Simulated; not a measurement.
Is this CdTeSe4 stable against decomposition?

Method: DFT PBE, scalar-relativistic, plane waves, PAW. All cells share a 420 eV cutoff and Γ-centred k meshes spaced at most about 0.3 Å⁻¹ (about 0.25 or finer for metals, 2π included). No spin polarisation.

The zero of energy is the elements' standard structures at the same level; no fitted shifts are applied.

Temperature and zero-point effects are left out. No dispersion correction is applied, so the spacing and binding between layers, chains or molecules are poorly described (TeSe2 C2). These runs have no spin–orbit coupling, which can matter for Te. The reference forms of Se and Te are held partly by dispersion forces, which this level lacks.

The competitors are the elements and 8 reference phases of this chemical system (from databases or known types: Cd2TeSe, Cd4Te3Se, Cd4TeSe3, CdSe, CdSe2, CdTe, TeSe, TeSe2), relaxed at the same level; other known phases may be missing.

The candidate was reached from: random cell.

```cif
data_structure
_symmetry_space_group_name_H-M 'P6/mmm'
_symmetry_Int_Tables_number 191
_cell_length_a 5.3878
_cell_length_b 5.3878
_cell_length_c 5.6561
_cell_angle_alpha 90.000
_cell_angle_beta 90.000
_cell_angle_gamma 120.000
_cell_volume 142.19
loop_
_atom_site_label
_atom_site_type_symbol
_atom_site_symmetry_multiplicity
_atom_site_Wyckoff_symbol
_atom_site_fract_x
_atom_site_fract_y
_atom_site_fract_z
_atom_site_occupancy
Cd1 Cd 1 a 0.00000 0.00000 0.00000 1
Te1 Te 1 b 0.00000 0.00000 0.50000 1
Se1 Se 2 c 0.33333 0.66667 0.00000 1
Se2 Se 2 d 0.33333 0.66667 0.50000 1
```

Task: Is it stable, and against what?

Result: Not stable. Its formation energy is 0.170 eV/atom. The lowest competing mixture at this composition is this:

```
phase      space group             source  share of atoms  ΔE_f (eV/atom)
   Se                -            element          0.1667           0.000
 CdSe  F-43m (No. 216)  Materials Project          0.3333          -0.633
TeSe2       C2 (No. 5)  Materials Project          0.5000          -0.010
```

The mixture lies at -0.216 eV/atom, and the candidate lies 0.39 eV/atom above it. The candidate matches no cell in the subsets of the Crystallography Open Database and the Materials Project at hand. A phase this far over the hull is unlikely to be made.
